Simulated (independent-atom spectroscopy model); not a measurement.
Calculated for a thin film: kinematic factor at the mean atomic weight, Rutherford cross section in the laboratory frame with L'Ecuyer screening, area = atoms × cross section. Energy loss, isotope splitting and nuclear resonances are left out, resolution is ideal, and atoms about as light as the ion give no peak. Conditions: 2 MeV ⁷Li ions, scattering angle 165°.

Problem. Which composition gives this spectrum?

```tsv
energy (keV)	relative intensity
1250	33.1
1585	95.9
1688	100.0
```

In this model the signal per atom, relative to the largest, is 0.166 for the peak at 1250, 0.576 for the peak at 1585, 1.00 for the peak at 1688.

A. Dy₆Co₂Sn
B. Dy₃Co₆Sn₅
C. DyCoSn
D. DyCoSn₂

Solution. B. Assignments: 1250 Co, 1585 Sn, 1688 Dy. Intensity over signal per atom gives Co 33.1/0.166 ≈ 200, Sn 95.9/0.576 ≈ 170, Dy 100.0/1.00 ≈ 100, in the ratio 6 : 5 : 3.
